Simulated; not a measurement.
YN:
```cif
data_NY
_chemical_formula_sum 'Y1 N1'
_space_group_name_H-M_alt 'P 1'
_space_group_IT_number 1
_cell_length_a 3.46184
_cell_length_b 3.46184
_cell_length_c 3.46184
_cell_angle_alpha 60.000
_cell_angle_beta 60.000
_cell_angle_gamma 60.000
loop_
_space_group_symop_operation_xyz
  'x, y, z'
loop_
_atom_site_label
_atom_site_type_symbol
_atom_site_fract_x
_atom_site_fract_y
_atom_site_fract_z
_atom_site_occupancy
Y1 Y 0.00000 0.00000 0.00000 1
N1 N 0.50000 0.50000 0.50000 1
```

This is the r²SCAN-relaxed structure.

All from plane-wave PAW r²SCAN, unless another level is named. Estimate the formation energy from the elements (no fitted shifts).

-1.97 eV/atom.

Predict the smallest direct gap on the standard path.

0.98 eV.

Next, the conduction-band minimum?

at X (3 equivalent valleys).

Space group Fm-3m (rock salt). The cell was relaxed with r²SCAN under the symmetry of its start. The run is not spin-polarised. The references are the lowest solids computed at this level, not always the standard phases (solids in place of the gases). Scalar-relativistic: spin–orbit coupling is off unless named, which matters more the heavier the elements.

Potentials: the earlier of the program's two PAW sets.
